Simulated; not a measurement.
AlPd:
```cif
data_AlPd
_chemical_formula_sum 'Pd1 Al1'
_space_group_name_H-M_alt 'P 1'
_space_group_IT_number 1
_cell_length_a 3.58350
_cell_length_b 3.58350
_cell_length_c 3.58350
_cell_angle_alpha 60.000
_cell_angle_beta 60.000
_cell_angle_gamma 60.000
loop_
_space_group_symop_operation_xyz
  'x, y, z'
loop_
_atom_site_label
_atom_site_type_symbol
_atom_site_fract_x
_atom_site_fract_y
_atom_site_fract_z
_atom_site_occupancy
Pd1 Pd 0.00000 0.00000 0.00000 1
Al1 Al 0.50000 0.50000 0.50000 1
```

Relaxed with PBEsol.

Question: Decompose the optical modes at the zone centre into irreducible representations, and say which are infrared and Raman allowed.

Answer: Point group m-3m: Γ_opt = T1u. Infrared: T1u. Raman: none.

Question: Assign frequencies (DFPT, PBEsol in a plane-wave PAW code).

Answer: T1u 230 cm⁻¹.

Space group Fm-3m (rock salt). The start of the workflow was typed in or built on a structure type; neither database checked (COD, Materials Project) lists it. Whether it is the stable phase at ambient conditions was not checked. Symmetry was held in the PBEsol relaxation. At this level the phase is mechanically unstable. The run is not spin-polarised. As this level gives no gap, phonon frequencies hold no LO–TO term and depend on the k-mesh and smearing (Fermi–Dirac, 0.1 eV here).

Potentials: the earlier of the program's two PAW sets. The files were generated under PBE; for other functionals the program regenerates the frozen cores, and for LDA and PBEsol the local potential too.
